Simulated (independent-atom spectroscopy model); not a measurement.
## X-ray reflectivity of TiO₂ / Ag / SiO₂ / Zr / GaAs

Simulated: specular X-ray reflectivity by Parratt recursion with Névot-Croce roughness and Henke factors; no beam divergence or background; θ is the grazing angle of incidence, not 2θ. Photon energy 8047.8 eV; layers from the top.

| layer | density (g/cm³) | thickness (nm) | roughness of its top (nm) |
| --- | --- | --- | --- |
| TiO₂ | 3.71 | 5.44 | 0.97 |
| Ag | 9.74 | 24 | 0.41 |
| SiO₂ | 1.94 | 6.12 | 0.16 |
| Zr | 6.37 | 7.64 | 0.36 |
| GaAs | 5.32 | substrate | 0.26 |

(θ (°), log₁₀ R): (0.070, -0.01), (0.090, -0.01), (0.110, -0.02), (0.130, -0.02), (0.150, -0.03), (0.170, -0.03), (0.190, -0.04), (0.210, -0.04), (0.230, -0.05), (0.250, -0.06), (0.270, -0.06), (0.290, -0.08), (0.310, -0.09), (0.330, -0.11), (0.350, -0.14), (0.370, -0.18), (0.390, -0.24), (0.410, -0.36), (0.430, -0.64), (0.450, -1.32), (0.470, -1.35), (0.490, -1.15), (0.510, -1.32), (0.530, -1.79), (0.550, -3.03), (0.570, -2.52), (0.590, -1.92), (0.610, -1.74), (0.630, -1.74), (0.650, -1.89), (0.670, -2.23), (0.690, -2.76), (0.710, -2.65), (0.730, -2.26), (0.750, -2.09), (0.770, -2.07), (0.790, -2.15), (0.810, -2.30), (0.830, -2.52), (0.850, -2.93), (0.870, -3.30), (0.890, -2.76), (0.910, -2.38), (0.930, -2.22), (0.950, -2.25), (0.970, -2.46), (0.990, -2.95), (1.010, -3.79), (1.030, -3.08), (1.050, -2.66)

The reflectivity stays below one half from 0.41° on. Away from its ends the grid shows 5 minima deeper than 0.02 in log₁₀ R, and log₁₀ R is -2.7 at 1.05°.
